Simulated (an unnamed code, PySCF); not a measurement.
A molecule has these computed properties:

| Property | Result |
|---|---|
| mean static polarisability (PBE/def2-TZVPD, PySCF; gas phase, geometry PBE0-D3(BJ)/def2-TZVP) | 63.4 bohr³ |
| dipole moment (ωB97X/def2-TZVPD, PySCF; gas phase, geometry PBE0-D3(BJ)/def2-TZVP) | 2.08 D |
| atomisation energy (CCSD(T)/CBS(def2-TZVPP,def2-QZVPP) + [CCSDT(Q) - CCSD(T)]/def2-TZVPP, the unnamed code; electronic, to ground-state atoms. No spin-orbit coupling) | 192.6 kcal/mol |
| vertical electron affinity (to the doublet; negative means unbound) (RI-MP2/CBS(def2-TZVPPD,def2-QZVPPD)+[CCSD(T)-MP2]/def2-TZVPPD, the unnamed code; geometry B3LYP-D3(BJ)/def2-TZVP (unnamed code). Frozen core, no spin-orbit coupling) | 1.27 eV |
| orbital gap (B3LYP/def2-TZVPD, PySCF; gas phase, geometry PBE0-D3(BJ)/def2-TZVP) | 4.65 eV |
| highest occupied level (PBE/def2-TZVPD, PySCF; gas phase, geometry PBE0-D3(BJ)/def2-TZVP) | -7.07 eV |
| orbital gap (ωB97X/def2-TZVPD, PySCF; gas phase, geometry PBE0-D3(BJ)/def2-TZVP) | 9.20 eV |
| mean static polarisability (ωB97X/def2-TZVPD, PySCF; gas phase, geometry PBE0-D3(BJ)/def2-TZVP) | 60.7 bohr³ |
| orbital gap (PBE/def2-TZVPD, PySCF; gas phase, geometry PBE0-D3(BJ)/def2-TZVP) | 3.21 eV |

### Question
To which candidate do these values belong?
A. BeCl+ (SMILES [Be+][Cl])
B. HGe+ (SMILES [GeH+])
C. Cl2Ge (SMILES [Cl][Ge][Cl])
D. ClZn+ (SMILES [Cl][Zn+])

### Answer
C, Cl2Ge (SMILES [Cl][Ge][Cl]). The others differ: ClZn+ (SMILES [Cl][Zn+]) has mean static polarisability 29.2 bohr³ (ωB97X/def2-TZVPD, PySCF) and mean static polarisability 31.2 bohr³ (PBE/def2-TZVPD, PySCF; gas phase, geometry B3LYP-D3(BJ)/def2-TZVP); BeCl+ (SMILES [Be+][Cl]) has mean static polarisability 22.3 bohr³ (PBE/def2-TZVPD, PySCF; gas phase, geometry B3LYP-D3(BJ)/def2-TZVPD) and highest occupied level -14.79 eV (PBE/def2-TZVPD, PySCF; gas phase, geometry B3LYP-D3(BJ)/def2-TZVPD); HGe+ (SMILES [GeH+]) has mean static polarisability 21.4 bohr³ (PBE/def2-TZVPD, PySCF; gas phase, geometry PBE0-D3(BJ)/def2-TZVPD) and mean static polarisability 21.6 bohr³ (ωB97X/def2-TZVPD, PySCF; gas phase, geometry PBE-D3(BJ)/def2-TZVPD).

The unnamed code is an electronic-structure program.
